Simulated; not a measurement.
ZrN (rock salt)

```xyz
2
Lattice="0.0000 2.2932 2.2932 2.2932 0.0000 2.2932 2.2932 2.2932 0.0000" Properties=species:S:1:pos:R:3 pbc="T T T"
N      0.0000     0.0000     0.0000
Zr     2.2932     2.2932     2.2932
```

A phonon eigenvector at Γ is frozen into this cell: atom i moves by Q times the vector below, so Q is the largest atomic displacement, in Å. The cell is held. It is one choice among 3 degenerate patterns.

```tsv
atom	x	y	z
N1	0.000	0.000	1.000
Zr2	0.000	0.000	-0.154
```

The numbers are results of r2SCAN (plane waves to 500 eV, PAW, scalar-relativistic), not measurements. k mesh 17×17×17 (Γ-centred), Fermi-Dirac smearing 0.05 eV. E stands for the smeared free energy. Compression counts positive. With partly filled bands, energies and forces of such displacements shift with the k mesh and the smearing. The PAW data are the program's earlier set. ZrN is run without spin polarisation. ZrN was relaxed with its symmetry unable to fall. ΔE is measured from the undisplaced structure.

| Q (Å) | ΔE (meV/cell) | P (GPa) | −dE/dQ from forces (eV/Å) |
|---|---|---|---|
| -0.100 | 70 | 1.5 | 1.407 |
| -0.083 | 49 | 1.1 | 1.171 |
| -0.067 | 31 | 0.7 | 0.935 |
| -0.050 | 17 | 0.4 | 0.700 |
| -0.033 | 8 | 0.2 | 0.466 |
| -0.017 | 2 | 0.0 | 0.233 |
| 0.000 | 0 | 0.0 | 0.000 |
| 0.017 | 2 | 0.0 | -0.233 |
| 0.033 | 8 | 0.2 | -0.466 |
| 0.050 | 17 | 0.4 | -0.700 |
| 0.067 | 31 | 0.7 | -0.935 |
| 0.083 | 49 | 1.1 | -1.171 |
| 0.100 | 70 | 1.5 | -1.407 |

What the scan shows:

```
Quantity                                                                                                             Result
-----------------------------------------------------------  --------------------------------------------------------------
Energy at Q = 0.100 Å                                                                                           70 meV/cell
Space group of the distorted cell                                                        I4mm (No. 107), lowered from Fm-3m
Symmetry of the curve                                                                         even: the same for both signs
Shape of the curve                                           a single well with its minimum at or next to zero displacement
Harmonic wavenumber from the curvature (finite differences)                                                        485 cm⁻¹
Wavenumber by perturbation theory (DFPT, on another k mesh)                                                        486 cm⁻¹
```

(For displaced atoms, the force is minus the slope of the energy, and its curvature is a force constant, which sets phonon frequencies.)
